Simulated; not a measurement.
SnTe in space group P-6m2 (No. 187; Sn on 1a, Te on 1f), DFT-PBE with PAW potentials, all energies at zero smearing, with the estimated change up to a 700 eV cutoff added, with one set of potentials and settings (totals compare only within such a set). Cell of 2 atoms (1 Sn, 1 Te): -13004.490 eV.

| element | reference phase | E (eV/atom) |
|---|---|---|
| Sn | Fd-3m, 2 atoms in the cell | -6024.2128 |
| Te | P3_221, 3 atoms in the cell | -6979.9590 |

Formation energy per atom, worked out: (-13004.490 − 1×(-6024.2128) − 1×(-6979.9590))/2 = -0.159 eV/atom (-15 kJ per mol of atoms), at 0 K, without zero-point energy or fitted corrections.

The cell is a constructed one: a structure type filled with these elements; neither database checked (COD, Materials Project) lists it. It is not the phase usual at ambient conditions (space group No. 225). The PBE relaxation kept the symmetry of its start; its stability against distortions is not shown here. The references are the lowest solids computed at this level, not always the standard phases. Scalar-relativistic: spin–orbit coupling is off unless named, which matters more the heavier the elements.

Potentials: the later of the program's two PAW sets.
